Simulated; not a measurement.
The relaxed structure here is a generated cell of Pd: the first start was made by placing the elements on the sites of a structure type, and the end was not matched to a known phase here, so it may be hypothetical. Known forms of Pd include space group No. 225.

The end point of a relaxation of Pd. Space group R-3m (No. 166), AFLOW prototype A_hR3_166_ac (C19, as in Sm). Computed with PBE (plane waves to 420 eV, PAW, scalar-relativistic).

```cif
data_Pd3
_chemical_formula_sum 'Pd3'
_space_group_name_H-M_alt 'P 1'
_space_group_IT_number 1
_cell_length_a 7.08027
_cell_length_b 7.08027
_cell_length_c 7.08027
_cell_angle_alpha 22.635
_cell_angle_beta 22.635
_cell_angle_gamma 22.635
loop_
_space_group_symop_operation_xyz
  'x, y, z'
loop_
_atom_site_label
_atom_site_type_symbol
_atom_site_fract_x
_atom_site_fract_y
_atom_site_fract_z
_atom_site_occupancy
Pd1 Pd 0.00000 0.00000 0.00000 1
Pd2 Pd 0.22246 0.22246 0.22246 1
Pd3 Pd 0.77754 0.77754 0.77754 1
```

Volume per atom: 15.37 Å³
Density: 11.50 g/cm³
Band gap: zero (metallic)
Density of states at the Fermi level: about 2.7 states/eV/atom (0.05 eV Fermi–Dirac broadening, 19×19×19 k-mesh)
Shortest distances: Pd–Pd 2.78 Å
k-mesh: 19×19×19

No spin polarisation in the result. A magnetic state may lie lower.

The run could not lose the symmetry of its start, so the end can be a saddle point.
